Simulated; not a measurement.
LaSi$_{2}$Ni$_{2}$ in space group I4/mmm (No. 139; La on 2a, Si on 4e, Ni on 4d) is relaxed with r²SCAN (plane waves, PAW). What lattice parameters of the conventional cell result?

a = 4.100 Å, c = 9.684 Å.

Give the free coordinates with the occupied sites.

In one choice of origin and axes:

```tsv
atom	site	symmetry	x	y	z
La	2a	4/mmm	0.0000	0.0000	0.0000
Si	4e	4mm	0.0000	0.0000	0.3650
Ni	4d	-4m2	0.0000	0.5000	0.2500
```

Is it a metal or does it have a gap at this level?

No gap at this level.

The workflow started from a Materials Project entry (that database holds measured and hypothetical structures alike); the Crystallography Open Database files this formula in space group No. 139, but the cells were not matched. Whether it is the stable phase at ambient conditions was not checked. Symmetry was held in the r²SCAN relaxation; its stability against distortions is not shown here. No spin polarisation was allowed. Spin–orbit coupling is left out wherever it is not named.

Potentials: the earlier of the program's two PAW sets.
